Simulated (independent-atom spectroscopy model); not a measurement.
# Electron-excited X-ray lines of LiVOF₄

Material: LiVOF₄, density 2.67 g/cm³ (from a DFT-relaxed cell). Calculated thin-foil intensities (RBEB ionisation, xraylib yields and rates) for an ideal detector. Only a fixed set of main lines is modelled (Kα, Kβ; from Sc Lℓ, Lη, Lα, Lβ1-4,6,15, Lγ1-3; from Gd Mα and Mβ, which are rough), and Siegbahn partners within 80 eV are merged at their weighted mean. Lines under 0.5 % are left out.

Input settings:

```yaml
task: "edx"
elements: ["Li", "V", "O", "F"]
counts: [1, 1, 1, 4]
density: 2.67   # g/cm^3
beam_energy: 300.0   # keV
range_end: 40   # keV
```

Conditions: 300 keV beam, spectrum up to 40 keV.

```
energy (keV)  assignment  relative intensity
       0.446        V Lℓ                 4.2
       0.454        V Lη                 1.4
       0.511     V Lα1,2                16.8
       0.518       V Lβ1                 5.9
       0.525     O Kα1,2                22.0
       0.590     V Lβ3,4                 1.5
       0.677     F Kα1,2               100.0
       4.950     V Kα1,2                46.5
       5.427     V Kβ1,3                 6.1
```

No peak is listed for Li: its lines are not excited, lie outside the range or fall under the cut.
